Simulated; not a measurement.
Each is relaxed and computed with PBEsol (plane waves, PAW). Which alone has a direct gap?
A) SiO2, P3_221 (Si on 3a, O on 6c)
B) In2O3, corundum
C) BeO, wurtzite
D) BaTiO3, P4mm (Ba on 1b, Ti on 1a, O on 2c, O on 1a)

C, BeO, wurtzite. BeO: gap 7.51 eV (direct); BaTiO3: gap 1.85 eV (indirect); SiO2: gap 5.72 eV (indirect); In2O3: gap 1.11 eV (indirect). Not the usual ambient phase: In2O3, corundum. All cells were relaxed under the symmetry of their starts (and spin orders); stability against distortions was not tested throughout. Rows with no word on spin ran without spin polarisation. Spin–orbit coupling is left out wherever it is not named.

Potentials: the earlier of the program's two PAW sets. The files were generated under PBE; for other functionals the program regenerates the frozen cores, and for LDA and PBEsol the local potential too.
